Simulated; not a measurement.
## Data sheet: Be₂Sn (DFT)

Be2Sn:
```
CELL_PARAMETERS angstrom
      0.00000     2.88046     2.88046
      2.88046     0.00000     2.88046
      2.88046     2.88046     0.00000
ATOMIC_POSITIONS crystal
  Sn 0.00000 0.00000 0.00000
  Be 0.25000 0.25000 0.25000
  Be 0.75000 0.75000 0.75000
```

Space group Fm-3m (No. 225), fluorite or antifluorite type; conventional cell a = b = c = 5.761 Å, α = β = γ = 90.00°.

Method: DFT-PBEsol with PAW potentials. The cell and atoms are relaxed at this level. Other levels are named where they apply.

### Cell and energy

| Quantity | Result |
|---|---|
| Volume per atom | 15.93 Å³ |
| Density | 4.75 g/cm³ |
| Formation energy from the elements (no fitted shifts) | 0.52 eV/atom |

### Electronic structure

| Quantity | Result |
|---|---|
| Electronic character | metallic (no gap) |
| Density of states at the Fermi level | 0.16 states/eV per atom (mean over ±0.08 eV) |
| Gap with spin–orbit coupling | none (metallic) |

### Mechanics

| Property | Result |
|---|---|
| Bulk modulus (Birch–Murnaghan fit) | 771 kbar |
| Pressure derivative B′ | 3.9 |
| Elastic constants (relaxed ions, GPa) | C11 = 77.4, C12 = 76.5, C44 = 29.1 |
| Mechanical stability | marginal (the smallest eigenvalue of C is near zero) |

### Phonons

| Quantity | Result |
|---|---|
| Highest zone-centre frequency | 357 cm⁻¹ |
| Zone-centre stability | no imaginary mode at Γ |

The cell is a constructed one: a structure type filled with these elements; neither database checked (COD, Materials Project) lists it. Whether it is the stable phase at ambient conditions was not checked. The cell was relaxed with PBEsol under the symmetry of its start. As this level gives no gap, shear constants depend on the k-mesh and smearing (Fermi–Dirac, 0.1 eV here). As this level gives no gap, phonon frequencies hold no LO–TO term and depend on the k-mesh and smearing (Fermi–Dirac, 0.1 eV here). The references are the lowest solids computed at this level, not always the standard phases. Spin–orbit coupling is left out wherever it is not named.

Potentials: the earlier of the program's two PAW sets. The files were generated under PBE; for other functionals the program regenerates the frozen cores, and for LDA and PBEsol the local potential too.
